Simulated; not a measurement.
GaAs (zinc blende, F-43m) at seven volumes, r²SCAN (plane waves, PAW), scaled uniformly. One row is withheld.

| V (Å³/atom) | P (GPa) | gap on the k-mesh (eV) |
|---|---|---|
| 20.696 | ? | ? |
| 21.379 | 5.17 | 1.47 |
| 22.061 | 2.37 | 1.21 |
| 22.743 | 0.01 | 0.96 |
| 23.426 | -1.99 | 0.73 |
| 24.108 | -3.68 | 0.50 |
| 24.790 | -5.11 | 0.29 |

Q: Fit the shown pressures and predict the withheld one.

A: P = (3/2)B₀(x^(7/2) − x^(5/2))[1 + (3/4)(B′ − 4)(x − 1)] with x = (V₀/V)^(2/3). Least squares on the six rows gives V₀ = 22.746 Å³/atom, B₀ = 72.3 GPa, B′ = 4.59. At V = 20.696, x = 1.0650 and P = 8.49 GPa. The run itself gave 8.47 GPa.

Q: Do the same for the gap.

A: A parabola in y = ln(V/V₀) gives E_g = 0.96 + (-8.0)y + (3)y² eV; at y = -0.0944 that is 1.75 eV. The run gave 1.57 eV, so one smooth curve does not hold; the edges may move to other bands or points.

The r²SCAN relaxation kept the symmetry of its start; phonons on a q-mesh show no instability. Spin–orbit coupling is left out wherever it is not named.

Potentials: the later of the program's two PAW sets.
